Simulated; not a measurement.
A starting guess for Lu:

```
CELL_PARAMETERS angstrom
      3.51000     0.00000     0.00000
     -1.75500     3.03975     0.00000
      0.00000     0.00000     5.56335
ATOMIC_POSITIONS crystal
  Lu 0.33333 0.66667 0.75000
  Lu 0.66667 0.33333 0.25000
```

Problem. What pressure does LDA in a plane-wave PAW code find here?

Solution. -5.9 GPa.

Problem. Cell and atoms are relaxed under the start's symmetry. What changes?

Solution. The volume shrinks by 12.7 % and the energy changes by -79 meV/atom; space group P6_3/mmc. Structure at the end of this first relaxation, on a coarse k-mesh:
```
CELL_PARAMETERS angstrom
      3.38393     0.00000     0.00000
     -1.69197     2.93057     0.00000
      0.00000     0.00000     5.22783
ATOMIC_POSITIONS crystal
  Lu 0.33333 0.66667 0.75000
  Lu 0.66667 0.33333 0.25000
```

Symmetry was held in the LDA relaxation. Scalar-relativistic: spin–orbit coupling is off unless named, which matters more the heavier the elements.

Potentials: the earlier of the program's two PAW sets. The files were generated under PBE; for other functionals the program regenerates the frozen cores, and for LDA and PBEsol the local potential too.
